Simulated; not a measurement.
In PBEsol (plane waves, PAW), SiO2 in the trigonal phase (P3_121; Si on 3a, O on 6c) relaxes to a = 4.949 Å, c = 5.442 Å. Si has 4 nearest neighbours from 1.62 Å (tetrahedral); O has 2 nearest neighbours from 1.62 Å (bent). Against the elements it lies at -2.81 eV/atom, with no fitted shifts.

It is gapped at this level: 5.72 eV (indirect). The valence maximum lies at K and the conduction minimum at Γ. HSE06 on the same cell gives 7.67 eV. Electrons at the band edge weigh 0.50 mₑ (isotropic).

The bulk modulus is 31.6 GPa. The relaxed-ion elastic constants in GPa are C11 = 75.7, C12 = 4.7, C13 = 8.4, C14 = -17.6, C33 = 93.0, C44 = 53.3. The elastic constants imply a Debye temperature near 542 K. Perturbation theory gives ε∞ = 2.49 (xx = yy), 2.52 (zz). Born charges are Si +3.38, O -1.69 e.

Symmetry was held in the PBEsol relaxation. The references are the lowest solids computed at this level, not always the standard phases (solids in place of the gases).

Potentials: the earlier of the program's two PAW sets. The files were generated under PBE; for other functionals the program regenerates the frozen cores, and for LDA and PBEsol the local potential too.
